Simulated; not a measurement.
Input file for the program:

Input:
```yaml
crystal:
  lattice:
    - [4.0882432447, 0.0, 0.0]
    - [-2.0441216223, 3.5405225067, 0.0]
    - [0.0, 0.0, 18.5962096724]
  atoms:
    - { symbol: In, position: [0.3333333333, 0.6666666667, 0.3259760944] }
    - { symbol: In, position: [0.6666666667, 0.3333333333, 0.6740239056] }
    - { symbol: In, position: [0.6666666667, 0.3333333333, 0.8259760944] }
    - { symbol: In, position: [0.3333333333, 0.6666666667, 0.1740239056] }
    - { symbol: Se, position: [0.3333333333, 0.6666666667, 0.6056122588] }
    - { symbol: Se, position: [0.6666666667, 0.3333333333, 0.3943877412] }
    - { symbol: Se, position: [0.6666666667, 0.3333333333, 0.1056122588] }
    - { symbol: Se, position: [0.3333333333, 0.6666666667, 0.8943877412] }
kpoints:
  mp_grid: { grid: [8, 8, 2] }
basis: { xc_grid: 2 }
hamiltonian:
  xc: pbe
  pseudopotentials: { paw: { folder: ./paw }, kind: paw }
scf:
  occupations: { method: gaussian, width: 0.01 }
relax:
  f_tol: 0.01
  max_steps: 60
  cell: { stress_tol: 0.008 }
output: { eigenvalues: true }
```

Output (shortened):

```
Pseudopotential: In, paw, valence charge 13
Pseudopotential: Se, paw, valence charge 16
Functional definition: PBE
Crystal: 8 atoms, lattice volume = 269.171 Å³
Basis set: ecut = 420 eV, 5211 PW (Γ), exchange–correlation on 60×60×250 points (8 copies of the dense FFT grid, shifted against one another)
Bands: 70, of which v1, the nominal top of the filled ones, is band 58 counted from 1 (57 counted from 0)
Symmetry: 24 space group operations
Space group: P63/mmc (ITA 194), of the structure as read, at distance tolerance 6.5e-5 Å
k-points: 20 of 128
SCF iter   1: F=—  HF=-44277.265740 eV  |F-HF|=—  |Δ(HF+E_count)|=         —  Δρ=4.57e-2  dr2=2.87e1  ethr=3.10e-3  ⟨swp⟩=6.2  Hψ=5580  notcnv=0
preconditioner: auto → Resta (q_TF=auto, 2.371 Å⁻¹)
SCF iter   2: F=—  HF=-44272.645135 eV  |F-HF|=—  |Δ(HF+E_count)|=    4.62e0  Δρ=1.92e-2  dr2=1.54e0  ethr=3.10e-3  ⟨swp⟩=4.8  Hψ=2736  notcnv=0  defer=152
SCF iter   3: F=—  HF=-44272.279606 eV  |F-HF|=—  |Δ(HF+E_count)|=   3.66e-1  Δρ=1.08e-2  dr2=2.63e-1  ethr=1.33e-3  ⟨swp⟩=2.6  Hψ=2093  notcnv=0  defer=152
SCF iter   4: F=—  HF=-44272.219794 eV  |F-HF|=—  |Δ(HF+E_count)|=   5.98e-2  Δρ=1.45e-3  dr2=1.66e-2  ethr=2.26e-4  ⟨swp⟩=2.8  Hψ=2393  notcnv=0  defer=152
SCF iter   5: F=—  HF=-44272.213276 eV  |F-HF|=—  |Δ(HF+E_count)|=   6.52e-3  Δρ=8.97e-4  dr2=3.37e-3  ethr=1.43e-5  ⟨swp⟩=2.5  Hψ=2521  notcnv=0  defer=152
SCF iter   6: F=—  HF=-44272.215233 eV  |F-HF|=—  |Δ(HF+E_count)|=   1.96e-3  Δρ=2.69e-4  dr2=8.72e-4  ethr=2.91e-6  ⟨swp⟩=2.5  Hψ=1643  notcnv=0  defer=152
SCF iter   7: F=—  HF=-44272.215282 eV  |F-HF|=—  |Δ(HF+E_count)|=   4.92e-5  Δρ=8.91e-5  dr2=1.12e-4  ethr=7.52e-7  ⟨swp⟩=2.0  Hψ=1540  notcnv=0  defer=152
SCF iter   8: F=—  HF=-44272.215297 eV  |F-HF|=—  |Δ(HF+E_count)|=   1.47e-5  Δρ=1.65e-5  dr2=1.92e-6  ethr=9.68e-8  ⟨swp⟩=2.0  Hψ=1500  notcnv=0  defer=152
SCF iter  10: F=-44272.215284 eV  HF=-44272.215284 eV  |F-HF|=2.26e-8  |Δ(HF+E_count)|=   6.31e-8  Δρ=1.98e-6  dr2=1.17e-8  ethr=8.62e-11  ⟨swp⟩=11.9  Hψ=6712  notcnv=0
SCF 1 converged in 10 iterations: F = -44272.215284 eV  dr2 = 1.17e-8
relax step   1: F+E_penalty+E_count = -44272.21528397 eV  Δ(F+E_penalty+E_count) = +0.000e0 eV  max|allowed force component| = 2.962e-4 eV/Å  Δτ_max = 0.0000 Å  P = -0.005 GPa  Ω = 269.171 Å³  (10 SCF iters, dr2 threshold 1.00e-7 eV, accepted)
Crystal: 8 atoms, lattice volume = 269.055 Å³
iter 1 solved again at ethr=2.30e-8 eV; its pass at ethr=3.10e-3 eV (dr2=2.67e-5 eV) is discarded
SCF iter   1: F=—  HF=-44272.215316 eV  |F-HF|=—  |Δ(HF+E_count)|=         —  Δρ=7.01e-5  dr2=2.64e-5  ethr=2.30e-8  ⟨swp⟩=2.0  Hψ=4941  notcnv=0
preconditioner: auto → Resta (q_TF=auto, 2.371 Å⁻¹)
SCF iter   2: F=—  HF=-44272.215323 eV  |F-HF|=—  |Δ(HF+E_count)|=   6.92e-6  Δρ=2.60e-5  dr2=1.73e-6  ethr=2.28e-8  ⟨swp⟩=2.0  Hψ=1615  notcnv=0
SCF iter   3: F=—  HF=-44272.215295 eV  |F-HF|=—  |Δ(HF+E_count)|=   2.74e-5  Δρ=1.12e-5  dr2=3.64e-7  ethr=1.49e-9  ⟨swp⟩=2.9  Hψ=2302  notcnv=0
SCF iter   4: F=—  HF=-44272.215295 eV  |F-HF|=—  |Δ(HF+E_count)|=   5.46e-8  Δρ=4.32e-6  dr2=4.95e-8  ethr=3.14e-10  ⟨swp⟩=2.0  Hψ=2560  notcnv=0
SCF iter   5: F=—  HF=-44272.215296 eV  |F-HF|=—  |Δ(HF+E_count)|=   1.41e-8  Δρ=8.96e-7  dr2=3.62e-9  ethr=4.27e-11  ⟨swp⟩=2.0  Hψ=2560  notcnv=0
SCF iter   6: F=—  HF=-44272.215296 eV  |F-HF|=—  |Δ(HF+E_count)|=  4.95e-10  Δρ=4.96e-7  dr2=7.52e-10  ethr=3.12e-12  ⟨swp⟩=2.0  Hψ=2560  notcnv=0
SCF iter   7: F=-44272.215296 eV  HF=-44272.215296 eV  |F-HF|=2.04e-10  |Δ(HF+E_count)|=   1.25e-9  Δρ=1.66e-7  dr2=9.30e-11  ethr=1.00e-12  ⟨swp⟩=5.1  Hψ=4600  notcnv=0
SCF 2 converged in 7 iterations: F = -44272.215296 eV  dr2 = 9.30e-11
relax step   2: F+E_penalty+E_count = -44272.21529551 eV  Δ(F+E_penalty+E_count) = -1.154e-5 eV  max|allowed force component| = 1.520e-3 eV/Å  Δτ_max = 0.0008 Å  P = -0.001 GPa  Ω = 269.055 Å³  energy of the carried Pulay correction = +1.117e-5 eV  (7 SCF …
Crystal: 8 atoms, lattice volume = 269.109 Å³
iter 1 solved again at ethr=9.35e-9 eV; its pass at ethr=3.10e-3 eV (dr2=1.08e-5 eV) is discarded
SCF iter   1: F=—  HF=-44272.215314 eV  |F-HF|=—  |Δ(HF+E_count)|=         —  Δρ=5.87e-5  dr2=1.07e-5  ethr=9.35e-9  ⟨swp⟩=3.0  Hψ=4951  notcnv=0
preconditioner: auto → Resta (q_TF=auto, 2.371 Å⁻¹)
SCF iter   2: F=—  HF=-44272.215313 eV  |F-HF|=—  |Δ(HF+E_count)|=   1.34e-6  Δρ=2.26e-5  dr2=9.94e-7  ethr=9.26e-9  ⟨swp⟩=2.0  Hψ=1616  notcnv=0
SCF iter   3: F=—  HF=-44272.215293 eV  |F-HF|=—  |Δ(HF+E_count)|=   1.98e-5  Δρ=7.07e-6  dr2=1.19e-7  ethr=8.57e-10  ⟨swp⟩=2.0  Hψ=2272  notcnv=0
SCF iter   4: F=—  HF=-44272.215293 eV  |F-HF|=—  |Δ(HF+E_count)|=   5.31e-8  Δρ=3.50e-6  dr2=2.56e-8  ethr=1.03e-10  ⟨swp⟩=2.0  Hψ=2560  notcnv=0
SCF iter   5: F=—  HF=-44272.215293 eV  |F-HF|=—  |Δ(HF+E_count)|=   1.34e-8  Δρ=7.24e-7  dr2=1.90e-9  ethr=2.21e-11  ⟨swp⟩=2.0  Hψ=2560  notcnv=0
SCF iter   6: F=—  HF=-44272.215293 eV  |F-HF|=—  |Δ(HF+E_count)|=  5.89e-10  Δρ=2.55e-7  dr2=3.42e-10  ethr=1.64e-12  ⟨swp⟩=2.0  Hψ=2560  notcnv=0
SCF iter   7: F=-44272.215293 eV  HF=-44272.215293 eV  |F-HF|=8.00e-11  |Δ(HF+E_count)|=  5.02e-10  Δρ=1.23e-7  dr2=5.08e-11  ethr=1.00e-12  ⟨swp⟩=4.1  Hψ=4124  notcnv=0
SCF 3 converged in 7 iterations: F = -44272.215293 eV  dr2 = 5.08e-11
relax step   3: F+E_penalty+E_count = -44272.21529306 eV  Δ(F+E_penalty+E_count) = +2.445e-6 eV  max|allowed force component| = 3.736e-4 eV/Å  Δτ_max = 0.0007 Å  P = +0.002 GPa  Ω = 269.109 Å³  energy of the carried Pulay correction = +5.960e-6 eV  (7 SCF …
Crystal: 8 atoms, lattice volume = 269.109 Å³
iter 1 solved again at ethr=1.53e-7 eV; its pass at ethr=3.10e-3 eV (dr2=1.77e-4 eV) is discarded
SCF iter   1: F=—  HF=-44272.215305 eV  |F-HF|=—  |Δ(HF+E_count)|=         —  Δρ=7.62e-7  dr2=8.92e-10  ethr=1.53e-7  ⟨swp⟩=3.2  Hψ=9298  notcnv=0
preconditioner: auto → Resta (q_TF=auto, 2.371 Å⁻¹)
SCF iter   2: F=—  HF=-44272.215288 eV  |F-HF|=—  |Δ(HF+E_count)|=   1.67e-5  Δρ=4.59e-7  dr2=4.02e-10  ethr=1.00e-12  ⟨swp⟩=3.8  Hψ=3776  notcnv=0
SCF iter   3: F=—  HF=-44272.215288 eV  |F-HF|=—  |Δ(HF+E_count)|=  1.53e-10  Δρ=2.59e-7  dr2=1.20e-10  ethr=1.00e-12  ⟨swp⟩=1.0  Hψ=1400  notcnv=0
SCF iter   4: F=—  HF=-44272.215288 eV  |F-HF|=—  |Δ(HF+E_count)|=    0.00e0  Δρ=5.38e-8  dr2=1.35e-11  ethr=1.00e-12  ⟨swp⟩=2.0  Hψ=2014  notcnv=0
SCF iter   5: F=—  HF=-44272.215288 eV  |F-HF|=—  |Δ(HF+E_count)|=    0.00e0  Δρ=7.53e-8  dr2=1.08e-11  ethr=1.00e-12  ⟨swp⟩=1.0  Hψ=1400  notcnv=0
SCF iter   6: F=-44272.215288 eV  HF=-44272.215288 eV  |F-HF|=7.28e-12  |Δ(HF+E_count)|=  7.28e-12  Δρ=3.20e-8  dr2=2.00e-12  ethr=1.00e-12  ⟨swp⟩=4.0  Hψ=5840  notcnv=0
SCF 4 converged in 6 iterations: F = -44272.215288 eV  dr2 = 2.00e-12
relax step   4: F+E_penalty+E_count = -44272.21528808 eV  Δ(F+E_penalty+E_count) = +4.982e-6 eV  max|allowed force component| = 3.758e-4 eV/Å  Δτ_max = 0.0000 Å  P = +0.002 GPa  Ω = 269.109 Å³  stress off target by 3.34e-3 GPa  SCF on the basis re-selected at …
basis re-selected at this cell: Δ(F+E_penalty+E_count) = +4.982e-6 eV, ΔP = +0.000 GPa vs the last step
the relaxation is at rest under the 24 symmetry operations that the run kept from its start: a minimum is not shown …
SCF converged after 6 iterations
Stability not checked: this state was not tested for a lower state beside it, because too few of the mixer's solves of this state at the end of the SCF gave a …
Free energy (F): -44272.215288 eV
Harris-Foulkes:  -44272.215288 eV  (|F-HF|=7.28e-12)
Internal energy: -44272.215288 eV  (E = F + TS)
E sigma→0 (E₀):  -44272.215288 eV
Fermi energy:    5.546984 eV
--- Per-component energies (eV) ---
  E_band       = -2020.376056
  E_kinetic    = 1311.612423
  E_local      = -18150.125922  (includes V_loc(G=0)·N_el)
  E_nonlocal   = -108.585841
  E_hartree    = 8752.335507
  E_xc         = -909.234709
  E_vxc        = -714.909040  (∫ρ·V_xc dr)
  E_paw        = -25358.565055  (= ΣΔE_a)
  E_vpaw       = -1863.037671  (= ΣTr[D̂ρ^β])
  E_aug_tail   = -0.000936  (compensation charges beyond the density's cutoff)
  E_ewald      = -9809.650755
  E_smearing   =  0.000000  (= −TS)
  E_closure    =  0.000000  (closes the sum)
  Σ components = -44272.215288   (vs F -44272.215288, Δ=0.00e0)
  [band-id]    e_kinetic+e_local+e_nonlocal+2·e_hartree+e_vxc+e_vpaw+e_augmentation_tail = -2020.375974   (vs E_band -2020.376056, Δ=8.15e-5)
--- Forces (eV/Å), atoms counted from 1 ---
  atom   1  In     0.00000000     0.00000000    -0.00035023
  atom   2  In     0.00000000     0.00000000     0.00035023
  atom   3  In     0.00000000     0.00000000    -0.00035023
  atom   4  In     0.00000000     0.00000000     0.00035023
  atom   5  Se     0.00000000     0.00000000    -0.00037579
  atom   6  Se     0.00000000     0.00000000     0.00037579
  atom   7  Se     0.00000000     0.00000000    -0.00037579
  atom   8  Se     0.00000000     0.00000000     0.00037579
  max |Σ_I F_I| component: 7.01e-18 eV/Å
--- Stress (GPa, compression-positive) ---
        0.001977       0.000000       0.000000
        0.000000       0.001977       0.000000
        0.000000       0.000000       0.003336
  P = ⅓ Tr σ = 0.0024 GPa (0.024 kbar)
--- Band table (eV; the first three rows and the last of 20) ---
  k-point 0: bands = ["-41.8828", "-41.8828", "-41.8828", "-41.8828", "-41.8828", "-41.8828", "-41.8828", "-41.8828", "-41.8489", "-41.8489", "-41.8489", "-41.8489", "-41.8489", "-41.8489", "-41.8489", "-41.8489", "-41.8367", "-41.8367", "-41.8367", …
  k-point 1: bands = ["-41.8828", "-41.8828", "-41.8828", "-41.8828", "-41.8828", "-41.8828", "-41.8828", "-41.8828", "-41.8489", "-41.8489", "-41.8489", "-41.8489", "-41.8489", "-41.8489", "-41.8489", "-41.8489", "-41.8367", "-41.8367", "-41.8367", …
  k-point 2: bands = ["-41.8828", "-41.8828", "-41.8828", "-41.8828", "-41.8828", "-41.8828", "-41.8828", "-41.8828", "-41.8489", "-41.8489", "-41.8489", "-41.8489", "-41.8489", "-41.8489", "-41.8489", "-41.8489", "-41.8367", "-41.8367", "-41.8367", …
  k-point 19: bands = ["-41.8828", "-41.8828", "-41.8828", "-41.8828", "-41.8827", "-41.8827", "-41.8827", "-41.8827", "-41.8490", "-41.8490", "-41.8490", "-41.8490", "-41.8490", "-41.8490", "-41.8489", "-41.8489", "-41.8366", "-41.8366", "-41.8366", …
--- Relaxed structure (3 steps of the walk, 3 accepted, 1 SCFs on fresh bases) ---
  F+E_penalty+E_count = -44272.21528808 eV   max|allowed force component| = 3.758e-4 eV/Å   (the final SCF, on the basis selected at the relaxed cell)
  cell:  # Å, volume = 269.1089 Å³
    - [4.087542919199606, -2.886236335722821e-11, 0.0]
    - [-2.0437714595748067, 3.5399160071004925, 0.0]
    - [0.0, 0.0, 18.59827692892147]
  atoms:
    - { symbol: In, position: [0.3333333333333333, 0.6666666666666665, 0.32596913584879356] }
    - { symbol: In, position: [0.6666666666666665, 0.33333333333333326, 0.6740308641512064] }
    - { symbol: In, position: [0.6666666666666665, 0.33333333333333326, 0.8259691358487936] }
    - { symbol: In, position: [0.3333333333333333, 0.6666666666666665, 0.17403086415120642] }
    - { symbol: Se, position: [0.3333333333333333, 0.6666666666666665, 0.6056074803984427] }
    - { symbol: Se, position: [0.6666666666666665, 0.33333333333333326, 0.3943925196015574] }
    - { symbol: Se, position: [0.6666666666666665, 0.33333333333333326, 0.10560748039844257] }
    - { symbol: Se, position: [0.3333333333333333, 0.6666666666666665, 0.8943925196015574] }
```

Cost: very roughly 2.3 core-minutes on shared cores.

Space group P6_3/mmc. The cell was relaxed with PBE under the symmetry of its start. A crystal of weakly bound layers computed without a dispersion correction: the cell and the soft elastic constants depend strongly on that. Spin–orbit coupling is left out wherever it is not named.

Potentials: the earlier of the program's two PAW sets.

The program is a plane-wave DFT code.
